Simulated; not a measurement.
## Relaxing TeW₄O₁₀

Computed with DFT PBE, scalar-relativistic, plane waves, PAW. (420 eV cutoff, 3×3×3 k-mesh, Gaussian smearing of 0.02 eV, no spin polarisation)

What was changed: Te after trading places with the vacancy, charge +0, atoms relaxed.

Spin-orbit coupling is left out, which matters for the bands and energies of heavy elements.

In a supercell of 15 atoms the defect feels its periodic images, and the cell reads as a metal on the mesh, so a level in the gap can't be told from a carrier in the bands.

Spin polarisation was left out.

Command:

```bash
dft run input.yaml --threads 4 --pin off --max-ram 10240MiB --backend cpu --events-out ev --progress --plain --runs-dir out
```

Input:

```yaml
crystal:
  lattice:
    - [-3.8261309343, 3.8261309343, 3.8261309343]
    - [3.8261309343, -3.8261309343, 3.8261309343]
    - [3.8261309343, 3.8261309343, -3.8261309343]
  atoms:
    - { symbol: W, position: [0.0, 0.5, 0.5] }
    - { symbol: W, position: [0.5, 0.0, 0.5] }
    - { symbol: W, position: [0.5, 0.5, 0.0] }
    - { symbol: W, position: [0.0, 0.0, 0.0] }
    - { symbol: Te, position: [0.25, 0.5, 0.75] }
    - { symbol: O, position: [0.75, 0.25, 0.5] }
    - { symbol: O, position: [0.75, 0.75, 0.0] }
    - { symbol: O, position: [0.25, 0.25, 0.0] }
    - { symbol: O, position: [0.75, 0.0, 0.75] }
    - { symbol: O, position: [0.75, 0.5, 0.25] }
    - { symbol: O, position: [0.25, 0.0, 0.25] }
    - { symbol: O, position: [0.0, 0.75, 0.75] }
    - { symbol: O, position: [0.5, 0.25, 0.75] }
    - { symbol: O, position: [0.5, 0.75, 0.25] }
    - { symbol: O, position: [0.0, 0.25, 0.25] }
basis:
  ecutwfc: 420
  xc_grid: 2
kpoints:
  mp_grid: { grid: [3, 3, 3], shift: [0.0, 0.0, 0.0] }
hamiltonian:
  xc: pbe
scf:
  occupations: { method: gaussian, width: 0.02 }
output:
  forces: true
  stress: false
  eigenvalues: true
  write_density: true
  write_potential: true
  elf: true
  volumetric_format: npy
relax:
  adjacent_minimum: "off"
  f_tol: 0.02
  max_steps: 60
```

F is the free energy.

Steps:

| step | F − F(1) (eV) | largest force component (eV/Å) |
| --- | --- | --- |
| 1 | 0.0000 | 36.624 |
| 2 | -8.3642 | 6.870 |
| 3 | -10.1308 | 3.822 |
| 4 | -11.3611 | 5.312 |
| 5 | -12.8824 | 5.364 |
| 6 | -14.4341 | 4.653 |
| 7 | -15.9905 | 2.955 |
| 8 | -16.9757 | 2.284 |
| 9 | -17.6502 | 0.757 |
| 10 | -17.7056 | 0.606 |
| 11 | -17.7719 | 0.107 |
| 12 | -17.7768 | 0.187 |
| 13 | -17.7792 | 0.073 |
| 14 | -17.7804 | 0.051 |
| 15 | -17.7809 | 0.013 |

Relaxed structure:

```yaml
crystal:
  lattice:
    - [-3.82613, 3.82613, 3.82613]
    - [3.82613, -3.82613, 3.82613]
    - [3.82613, 3.82613, -3.82613]
  atoms:
    - { symbol: W, position: [0.90244, 0.44492, 0.45752] }
    - { symbol: W, position: [0.49255, 0.98192, 0.51062] }
    - { symbol: W, position: [0.49394, 0.49106, 0.00288] }
    - { symbol: W, position: [0.00095, 0.99197, 0.00899] }
    - { symbol: Te, position: [0.37044, 0.67405, 0.69639] }
    - { symbol: O, position: [0.76353, 0.22461, 0.53892] }
    - { symbol: O, position: [0.77172, 0.75206, 0.01966] }
    - { symbol: O, position: [0.26962, 0.24991, 0.01970] }
    - { symbol: O, position: [0.77938, 0.01194, 0.76744] }
    - { symbol: O, position: [0.78332, 0.54110, 0.24222] }
    - { symbol: O, position: [0.25684, 0.98863, 0.26821] }
    - { symbol: O, position: [0.95389, 0.71538, 0.72957] }
    - { symbol: O, position: [0.47875, 0.22938, 0.75000] }
    - { symbol: O, position: [0.47875, 0.72875, 0.24937] }
    - { symbol: O, position: [0.95389, 0.22432, 0.23851] }
```

The structure is monoclinic, space group Cm (No. 8). Conventional cell: a = 10.822 Å, b = 7.652 Å, c = 7.652 Å, α = 90.00°, β = 135.00°, γ = 90.00°. W (site symmetry m) has 4 O at 1.80 to 1.90 Å as nearest neighbours. W (site symmetry m) is surrounded by 5 O at 1.86 to 1.98 Å. Around W (site symmetry m) lie 5 O at 1.85 to 2.00 Å. W (site symmetry m) is surrounded by 6 O at 1.84 to 1.98 Å. Te (site symmetry m) is surrounded by 3 W at 2.53 to 2.75 Å and 2 O at 2.54 to 2.64 Å. O (site symmetry m) is surrounded by 2 W at 1.80 to 1.87 Å. Around O (site symmetry m) lie 2 W at 1.84 to 2.00 Å. O (site symmetry m) is surrounded by 2 W at 1.85 to 1.98 Å.

The run converged. Time: 2.3 min on 4 threads of Intel(R) Xeon(R) Platinum 8259CL CPU @ 2.50GHz (Skylake/Cascade Lake), with other jobs on the host, peak memory 0.84 GiB.